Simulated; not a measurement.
# CdGa2O2 (P-1) at 2 levels of theory

One geometry, relaxed with PBE; plane waves with PAW potentials, scalar-relativistic. No spin polarisation. Gaps are the least over mesh and band path; pressure is positive in compression.

```cif
data_structure
_symmetry_space_group_name_H-M 'P-1'
_symmetry_Int_Tables_number 2
_cell_length_a 3.2889
_cell_length_b 4.0707
_cell_length_c 7.1043
_cell_angle_alpha 74.736
_cell_angle_beta 86.191
_cell_angle_gamma 89.991
_cell_volume 91.54
loop_
_atom_site_label
_atom_site_type_symbol
_atom_site_symmetry_multiplicity
_atom_site_Wyckoff_symbol
_atom_site_fract_x
_atom_site_fract_y
_atom_site_fract_z
_atom_site_occupancy
Cd1 Cd 1 a 0.00000 0.00000 0.00000 1
Ga1 Ga 2 i 0.76681 0.80701 0.37352 1
O1 O 2 i 0.75246 0.26561 0.46688 1
```

```
level  cutoff (eV)   k mesh  gap (eV)  pressure (GPa)
  PBE          420  12×10×6      0.22             0.0
```

**Question.** What comes out on the same cell with PBEsol?

**Answer.**
| level | cutoff (eV) | k mesh | gap (eV) | pressure (GPa) |
| --- | --- | --- | --- | --- |
| PBEsol | 420 | 12×10×6 | 0.17 | -3.7 |

It was reached by relaxing an invented guess, and it needn't be the stable form of this composition.

Timing: 4 of the runs behind this (inputs of 5 atoms; 1 unconverged or failed) lasted 1.7 to 13 min of wall time each, on one thread of Arm Neoverse V2. Of these: PBE single point, 3.9 min; PBEsol single point, 4 min; PBE cell relaxation, 13 min. This isn't a like-for-like benchmark. The hosts were shared, and the program was a development build.
